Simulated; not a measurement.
Data:

PtAs2 (space group Pa-3)

```
CELL_PARAMETERS angstrom
      5.94345     0.00000     0.00000
      0.00000     5.94345     0.00000
      0.00000     0.00000     5.94345
ATOMIC_POSITIONS crystal
  As 0.38305 0.38305 0.38305
  As 0.61695 0.61695 0.61695
  As 0.11695 0.61695 0.88305
  As 0.88305 0.38305 0.11695
  As 0.88305 0.11695 0.61695
  As 0.11695 0.88305 0.38305
  As 0.61695 0.88305 0.11695
  As 0.38305 0.11695 0.88305
  Pt 0.00000 0.00000 0.00000
  Pt 0.50000 0.00000 0.50000
  Pt 0.50000 0.50000 0.00000
  Pt 0.00000 0.50000 0.50000
```

The atoms are displaced by Q × the pattern below (from a DFPT mode at Γ, largest move 1; Q in Å), at fixed cell. It is one choice among 3 degenerate patterns.

```
atom       x       y       z
----  ------  ------  ------
As1   -0.037  -0.072  -0.312
As2   -0.037  -0.072  -0.312
As3   -0.037  -0.072   0.312
As4   -0.037  -0.072   0.312
As5    0.037  -0.072  -0.312
As6    0.037  -0.072  -0.312
As7    0.037  -0.072   0.312
As8    0.037  -0.072   0.312
Pt9   -0.150   0.055  -0.987
Pt10  -0.150   0.055   0.987
Pt11   0.150   0.055  -0.987
Pt12   0.150   0.055   0.987
```

Level of theory: LDA (plane waves to 420 eV, PAW, scalar-relativistic). k mesh 5×5×5 (Γ-centred), Fermi-Dirac smearing 0.05 eV. E stands for the smeared free energy. PtAs2 is run without spin polarisation. PtAs2 was relaxed with its symmetry unable to fall. Spin-orbit coupling is left out, though Pt is heavy. The zero of ΔE is the undisplaced structure.

The scan covers Q from -0.180 to 0.180 Å in 13 points.

**Question.** Is this a single well or a double well?

**Answer.** A single well with its minimum at or next to zero displacement.

**Question.** Is the energy the same for equal positive and negative displacements?

**Answer.** Even: the same for both signs.

**Question.** Which space group does the distorted structure have?

**Answer.** Pca2_1 (No. 29), lowered from Pa-3.

**Question.** What is the energy change at Q = 0.180 Å?

**Answer.** 1167 meV/cell.

**Question.** What harmonic wavenumber does the curvature at Q = 0 give?

**Answer.** 154 cm⁻¹.

(For displaced atoms, the force is minus the slope of the energy, and its curvature is a force constant, which sets phonon frequencies.)
